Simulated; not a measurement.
ZnO:
```cif
data_OZn
_chemical_formula_sum 'O1 Zn1'
_space_group_name_H-M_alt 'P 1'
_space_group_IT_number 1
_cell_length_a 3.01760
_cell_length_b 3.01760
_cell_length_c 3.01760
_cell_angle_alpha 60.000
_cell_angle_beta 60.000
_cell_angle_gamma 60.000
loop_
_space_group_symop_operation_xyz
  'x, y, z'
loop_
_atom_site_label
_atom_site_type_symbol
_atom_site_fract_x
_atom_site_fract_y
_atom_site_fract_z
_atom_site_occupancy
O1 O 0.00000 0.00000 0.00000 1
Zn1 Zn 0.50000 0.50000 0.50000 1
```

This is the r²SCAN-relaxed structure.

Task: All from r²SCAN (plane waves, PAW), unless another level is named. Predict the formation energy from the elements (no fitted shifts).

Result: -1.51 eV/atom.

Task: Predict the band gap.

Result: 1.57 eV (indirect).

Task: What about the weight of the valence-edge state by species (Voronoi cells)?

Result: O 71 %, Zn 29 %.

Task: Next, the weight of the conduction-edge state by species (Voronoi cells)?

Result: Zn 55 %, O 45 %.

Space group Fm-3m (rock salt). This is a known high-pressure phase of the composition, computed here at zero pressure and temperature. The cell was relaxed with r²SCAN under the symmetry of its start; its stability against distortions is not shown here. The volume moved by 16 % from the start of the relaxation. The references are the lowest solids computed at this level, not always the standard phases (solids in place of the gases).

Potentials: the later of the program's two PAW sets.
